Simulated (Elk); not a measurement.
NdTl3 (Pm-3m), Elk 11.2.3 with local patches, DFT, LDA (Perdew-Wang)+U, all-electron APW+lo, Dirac cores, scalar-relativistic bands with second-variational spin-orbit coupling.

Command: `OMP_NUM_THREADS=2 elk`

```
tasks
  0
  15

xctype
  3

rgkmax
  7.5

gmaxvr
  14.0

lmaxapw
  9

lmaxo
  7

lmaxi
  2

nrmtscf
  1.5

nempty
  14

epspot
  1e-06

epsengy
  1e-05

maxscl
  160

lradstp
  4

swidth
  0.0036749

reducebf
  0.5

spinpol
  .true.

cmagz
  .true.

spinorb
  .true.

sppath
  './'

avec
  8.95163265235 0.00000000000 0.00000000000
  0.00000000000 8.95163265235 0.00000000000
  0.00000000000 0.00000000000 8.95163265235

atoms
  2
  'Nd.in'
  1
  0.000000000000 0.000000000000 0.000000000000   0.00000 0.00000 -0.50000
  'Tl.in'
  3
  0.000000000000 0.500000000000 0.500000000000   0.00000 0.00000 0.00000
  0.500000000000 0.000000000000 0.500000000000   0.00000 0.00000 0.00000
  0.500000000000 0.500000000000 0.000000000000   0.00000 0.00000 0.00000

ngridk
  5 5 5

dft+u
  1 1
  1 3 0.238871 0.018375

wplot
  90 100 1
  0 0.33
```

Task: How does this run end?

Result: The calculation stopped without meeting its thresholds.
```
┌─────────────────────────────────┐
│ Elk code version 11.2.3 started │
└─────────────────────────────────┘

┌──────────────────┐
│ Current task : 0 │
└──────────────────┘

[remarks of the patched build are left out]
Warning(gndstate): failed to reach self-consistency after 160 loops

[remarks of the patched build are left out]
┌───────────────────┐
│ Current task : 15 │
└───────────────────┘

[remarks of the patched build are left out]
Info(writelsj):
 muffin-tin L, S and J expectation values written to LSJ.OUT

┌──────────────────┐
│ Elk code stopped │
└──────────────────┘

--- INFO.OUT, end ---
83E-02
   atom 2                    :  -0.2813512883E-02
   atom 3                    :  -0.2619794288E-02
 total in muffin-tins        :   -2.897717177
 total moment                :   -2.986109365

RMS change in Kohn-Sham potential (target) :   0.1347170788E-05 (  0.1000000000E-05)
Absolute change in total energy (target)   :   0.1517818600E-04 (  0.1000000000E-04)

┌───────────────────┐
│ Loop number : 160 │
└───────────────────┘

Reached self-consistent loops maximum

Energies :
 Fermi                       :     0.24897033569557
 sum of occupied eigenvalues :     -43490.987646774
 electron kinetic            :      80860.138751002
 core electron kinetic       :      80057.258881961
 Coulomb                     :     -149987.66171527
 Coulomb potential           :     -122587.06930043
 nuclear-nuclear             :     -5919.5161263498
 electron-nuclear            :     -165665.24148378
 Hartree                     :      21597.095894853
 Madelung                    :     -88694.127065055
 xc potential                :     -1763.9411998625
 xc effective B-field        :    -0.11589712769761
 external B-field            :      0.0000000000000
 exchange                    :     -1297.4173446182
 correlation                 :     -31.409532205829
 DFT+U                       :     0.35173103820193
 electron entropic           :    -0.29455465564014E-02
 total energy                :     -70456.001055602
 (external B-field energy excluded from total)

Density of states at Fermi energy :    70.21627708
 (states/Hartree/unit cell)

Estimated indirect band gap :   0.1860271070E-02
 from k-point 14 to k-point 11
Estimated direct band gap   :   0.3174291053E-02
 at k-point 14

Charges :
 core                        :    232.0000000
 valence                     :    71.00000000
 interstitial                :    5.968176014
 muffin-tins (core leakage)
  species : 1 (Nd)
   atom 1                    :    57.78540804     (  0.5404531726E-04)
  species : 2 (Tl)
   atom 1                    :    79.74884811     (  0.3544675648E-04)
   atom 2                    :    79.74884811     (  0.3544675648E-04)
   atom 3                    :    79.74871973     (  0.3544613636E-04)
 total in muffin-tins        :    297.0318240
 total calculated charge     :    302.9994468
 total charge                :    303.0000000
 error                       :   0.5531828760E-03

Moments :
 interstitial                :  -0.8839028863E-01
 muffin-tins
  species : 1 (Nd)
   atom 1                    :   -2.889465417
  species : 2 (Tl)
   atom 1                    :  -0.2813479390E-02
   atom 2                    :  -0.2813479390E-02
   atom 3                    :  -0.2619382687E-02
 total in muffin-tins        :   -2.897711758
 total moment                :   -2.986102047

┌──────────────────────────────┐
│ Self-consistent loop stopped │
└──────────────────────────────┘

Warning : forces or DFT+U at lmaxo under 8 : 7

Wrote STATE.OUT
```

Timing: the Elk run behind this (4 atoms in its input) lasted 19 min of wall time on 2 threads of Arm Neoverse V1. The host was shared with other jobs.
